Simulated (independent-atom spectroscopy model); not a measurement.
Simulated: specular X-ray reflectivity by Parratt recursion with Névot-Croce roughness and Henke factors; no beam divergence or background; θ is the grazing angle of incidence, not 2θ. Photon energy 17479.3 eV (λ = 0.7093 Å).

Q: A film of SrTiO₃ lies on SiO₂ (density 2.2 g/cm³, roughness 0.99 nm). What thickness, density and surface roughness give this curve?

(θ (°), log₁₀ R): (0.070, -0.02), (0.090, -0.04), (0.110, -0.07), (0.130, -0.16), (0.150, -0.53), (0.170, -1.64), (0.190, -1.40), (0.210, -1.44), (0.230, -1.90), (0.250, -2.51), (0.270, -2.26), (0.290, -2.17), (0.310, -2.39), (0.330, -2.83), (0.350, -3.00), (0.370, -2.80), (0.390, -2.79), (0.410, -3.00), (0.430, -3.32), (0.450, -3.38), (0.470, -3.26), (0.490, -3.27), (0.510, -3.43), (0.530, -3.64), (0.550, -3.70), (0.570, -3.64), (0.590, -3.66), (0.610, -3.77), (0.630, -3.91), (0.650, -3.97), (0.670, -3.96), (0.690, -3.98), (0.710, -4.06), (0.730, -4.16), (0.750, -4.21), (0.770, -4.23), (0.790, -4.25), (0.810, -4.31), (0.830, -4.38), (0.850, -4.42)

A: The curve was made with thickness 19.5 nm, density 4.64 g/cm³ and roughness 0.12 nm. In a fit the fringe spacing fixes the thickness, the fringe contrast, and the critical angle where the film's is the higher one, the density, and the decay at high angle the roughness. Three successive clear minima on this grid, from 0.35° to 0.55°, give λ/(2Δsin θ) ≈ 20 nm without a refraction correction.
